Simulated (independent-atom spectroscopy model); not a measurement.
## TbScO₃: ion backscattering

Material: TbScO₃, density 6.767 g/cm³ (from a DFT-relaxed cell). Calculated for a thin film: kinematic factor at the mean atomic weight, Rutherford cross section in the laboratory frame with L'Ecuyer screening, area = atoms × cross section. Energy loss, isotope splitting and nuclear resonances are left out, resolution is ideal, and atoms about as light as the ion give no peak.

Input settings:

```yaml
task: "rbs"
elements: ["Tb", "Sc", "O"]
counts: [1, 1, 3]
density: 6.767   # g/cm^3
ion: "H"
ion_energy: 0.1   # MeV
scattering_angle: 160   # deg
```

Conditions: 0.1 MeV ¹H ions, scattering angle 160°.

```
energy (keV)  assignment  relative intensity  kinematic factor  cross section (b/sr)
        78.3           O                 5.1            0.7830                  8.68
        91.7          Sc                11.6            0.9167                  58.9
        97.6          Tb               100.0            0.9757                   507
```
